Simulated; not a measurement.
SiGeO$_{3}$:
```cif
data_GeO3Si
_chemical_formula_sum 'Si1 Ge1 O3'
_space_group_name_H-M_alt 'P 1'
_space_group_IT_number 1
_cell_length_a 3.40845
_cell_length_b 3.40845
_cell_length_c 4.40450
_cell_angle_alpha 90.000
_cell_angle_beta 90.000
_cell_angle_gamma 90.000
loop_
_space_group_symop_operation_xyz
  'x, y, z'
loop_
_atom_site_label
_atom_site_type_symbol
_atom_site_fract_x
_atom_site_fract_y
_atom_site_fract_z
_atom_site_occupancy
Si1 Si 0.50000 0.50000 0.60396 1
Ge1 Ge 0.00000 0.00000 0.15277 1
O1 O 0.00000 0.50000 0.48271 1
O2 O 0.50000 0.00000 0.48271 1
O3 O 0.50000 0.50000 0.96804 1
```

Relaxed with r²SCAN+D4.

Q: Tabulate the valence density and the electron localisation function along the shortest Ge–O contact (2.24 Å), r²SCAN+D4 (plane waves, PAW).

A: 

```
distance from Ge (Å)  density (e/Å³)   ELF
--------------------  --------------  ----
0.22                           30.07  0.42
0.34                           16.65  0.25
0.45                            7.56  0.26
0.56                            3.03  0.31
0.67                            1.27  0.36
0.78                            0.68  0.35
0.90                            0.47  0.30
1.01                            0.39  0.25
1.12                            0.39  0.29
1.23                            0.45  0.43
1.34                            0.61  0.63
1.46                            0.92  0.78
1.57                            1.46  0.84
1.68                            2.41  0.84
1.79                            3.86  0.80
1.90                            5.62  0.68
2.02                            7.25  0.49
```

The density is the valence pseudo-density with augmentation charge, so density and ELF within about 1 Å of a nucleus are not all-electron values.

Space group P4mm. The start of the workflow was typed in or built on a structure type; neither database checked (COD, Materials Project) lists it. Its standing as an ambient phase is unchecked. The r²SCAN+D4 relaxation kept the symmetry of its start; whether a distortion lowers the energy is not shown.

Potentials: the earlier of the program's two PAW sets. The files were generated under PBE; for other functionals the program regenerates the frozen cores, and for LDA and PBEsol the local potential too.
